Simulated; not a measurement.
A starting guess for V₂SiN:

```xyz
8
Lattice="2.9082 0.0000 0.0000 -1.4541 2.5185 0.0000 0.0000 0.0000 12.8475" Properties=species:S:1:pos:R:3 pbc="T T T"
V      1.4541     0.8395     7.5231
V      0.0000     1.6790     5.3244
V      0.0000     1.6790     1.0994
V      1.4541     0.8395    11.7481
Si     1.4541     0.8395     3.2119
Si     0.0000     1.6790     9.6356
N      0.0000     0.0000     6.4238
N      0.0000     0.0000     0.0000
```

Spin-polarised; directions of the starting spins, atom by atom: ↑ ↑ ↑ ↑ 0 0 0 0.

**Question.** What pressure and largest force component does PBE (plane waves, PAW) find here?

**Answer.** -7.8 GPa and 0.57 eV/Å.

**Question.** Cell and atoms are relaxed under the start's symmetry. What changes?

**Answer.** The volume shrinks by 4.7 % and the energy changes by -38 meV/atom; space group P6_3/mmc. Structure at the end of this first relaxation, on a coarse k-mesh:
```xyz
8
Lattice="2.9228 0.0000 0.0000 -1.4614 2.5312 0.0000 0.0000 0.0000 12.1227" Properties=species:S:1:pos:R:3 pbc="T T T"
V      1.4614     0.8437     7.1457
V      0.0000     1.6875     4.9770
V      0.0000     1.6875     1.0843
V      1.4614     0.8437    11.0383
Si     1.4614     0.8437     3.0307
Si     0.0000     1.6875     9.0920
N      0.0000     0.0000     6.0613
N      0.0000     0.0000     0.0000
```

The start of the workflow was typed in or built on a structure type; neither database checked (COD, Materials Project) lists it. Its standing as an ambient phase is unchecked. The cell was relaxed with PBE under the symmetry of its start; its stability against distortions is not shown here. The workflow began spin-polarised and lost its moments.

Potentials: the later of the program's two PAW sets.
